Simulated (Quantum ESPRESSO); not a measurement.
# Strain and stress in Mo3AlN3C

These are calculations, not measurements. They come from pw.x of Quantum ESPRESSO 7.5, a plane-wave density functional program, with PseudoDojo standard norm-conserving files (v0.5 for PBE, v0.4.1 for LDA and PBEsol). The cells are made up: elements, strain and atom displacements were drawn at random, and nothing was relaxed. There is no spin polarisation, spin-orbit coupling or dispersion term.

The cell has 8 sites of a rocksalt lattice. Sites 1 to 4 hold Mo Mo Al Mo; sites 5 to 8 hold N C N N. Cell vectors in Å: (4.467, 0.000, 0.000); (0.000, 4.467, 0.000); (0.000, 0.000, 4.456). Settings: PBE, cutoff 1143 eV, 7 x 7 x 7 k mesh shifted by half a step, Fermi-Dirac smearing of 0.1 eV.

Each run adds a strain along z to one cell, with the atoms carried along; the vectors above are those of run 3. Stress is positive in tension and P is minus a third of its trace. E is the free energy for each atom above the lowest run shown.

```
run,strain (%),s_xx (GPa),s_yy (GPa),s_zz (GPa),s_xy (GPa),P (GPa),E (meV/atom)
1,-2.11,20.76,12.63,9.52,0.36,-14.30,0.00
2,-1.32,21.82,13.84,12.85,0.33,-16.17,6.11
3,-0.23,23.19,15.40,16.92,0.30,-18.50,17.42
4,1.30,24.96,17.43,21.68,0.25,-21.36,38.06
5,1.62,25.31,17.83,22.54,0.25,-21.90,42.97
7,2.32,26.06,18.68,24.28,0.23,-23.01,54.33
6,1.90,?,?,?,?,?,?
```

A rerun of one of these cells at 1437 eV and k mesh 9 x 9 x 9 moved values by no more than 0.002 eV in the cell's energy, 0.16 GPa in stress and 0.018 eV/Å in force.

## Worked fit

A parabola through the six runs shown gives s_zz = 17.70 + 3.38 e - 0.235 e² GPa, with e in per cent and a scatter of 0.02 GPa. The slope is a stiffness of 338 ± 2 GPa for each unit of this strain at e = 0. The atoms are clamped, and relaxing them would in general lower it. The error is the larger of the fit's own and the change that a cubic makes, rounded up.

## Withheld run

Question: what s_zz should run 6 give?

The fit gives 23.27 GPa. The calculation gave 23.27 GPa.

| run | strain (%) | s_xx (GPa) | s_yy (GPa) | s_zz (GPa) | s_xy (GPa) | P (GPa) | E (meV/atom) |
| --- | --- | --- | --- | --- | --- | --- | --- |
| 6 | 1.90 | 25.62 | 18.17 | 23.27 | 0.24 | -22.36 | 47.43 |